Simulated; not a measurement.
ZnO (rock salt, space group No. 225) at seven volumes, r²SCAN in a plane-wave PAW code, scaled uniformly. One row is withheld.

```tsv
V (Å³/atom)	P (GPa)	gap on the k-mesh (eV)
8.840	22.41	2.09
9.131	13.70	1.91
9.423	?	?
9.714	0.02	1.59
10.005	-5.33	1.45
10.297	-9.87	1.31
10.588	-13.73	1.18
```

Question: Fit the shown pressures and predict the withheld one.

Answer: P = (3/2)B₀(x^(7/2) − x^(5/2))[1 + (3/4)(B′ − 4)(x − 1)] with x = (V₀/V)^(2/3). Least squares on the six rows gives V₀ = 9.715 Å³/atom, B₀ = 193 GPa, B′ = 4.41. At V = 9.423, x = 1.0206 and P = 6.30 GPa. The run itself gave 6.30 GPa.

Question: Do the same for the gap.

Answer: A parabola in y = ln(V/V₀) gives E_g = 1.59 + (-5.0)y + (3)y² eV; at y = -0.0305 that is 1.75 eV. The run gave 1.75 eV.

Space group Fm-3m (rock salt). This is a known high-pressure phase of the composition, computed here at zero temperature, both compressed and stretched about its zero-pressure volume. Symmetry was held in the r²SCAN relaxation; its stability against distortions is not shown here.

Potentials: the later of the program's two PAW sets.
